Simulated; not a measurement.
Task: MgSe (wurtzite, space group No. 186) is relaxed with DFT-PBEsol with PAW potentials. What lattice parameters of the conventional cell result?

Result: a = 4.220 Å, c = 6.782 Å.

Task: Give the free coordinates with the occupied sites.

Result: In one choice of origin and axes:

```json
[
 {"atom": "Mg", "site": "2b", "symmetry": "3m.", "x": "0.6667", "y": "0.3333", "z": "0.4976"},
 {"atom": "Se", "site": "2b", "symmetry": "3m.", "x": "0.3333", "y": "0.6667", "z": "0.3774"}
]
```

Task: Is it a metal or does it have a gap at this level?

Result: A gap of 2.52 eV, direct.

Space group P6_3mc (wurtzite). The first step of the workflow began from a Materials Project structure, measured or hypothetical; the Crystallography Open Database copy checked does not list it. COD files the formula under space group No. 225. Its standing as an ambient phase is unchecked. The cell was relaxed with PBEsol under the symmetry of its start; whether a distortion lowers the energy is not shown. Spin–orbit coupling is left out wherever it is not named.

Potentials: the earlier of the program's two PAW sets. The files were generated under PBE; for other functionals the program regenerates the frozen cores, and for LDA and PBEsol the local potential too.
